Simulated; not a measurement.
Question: AlN (rock salt, Fm-3m) is relaxed with the unnamed program at the PBE level (PAW). What lattice parameters of the conventional cell result?

Answer: a = 4.071 Å.

Question: Is it a metal or does it have a gap at this level?

Answer: A gap of 4.44 eV, indirect.

This is a known high-pressure phase of the composition, computed here at zero pressure and temperature. The PBE relaxation kept the symmetry of its start; whether a distortion lowers the energy is not shown.

Potentials: the later of the program's two PAW sets.
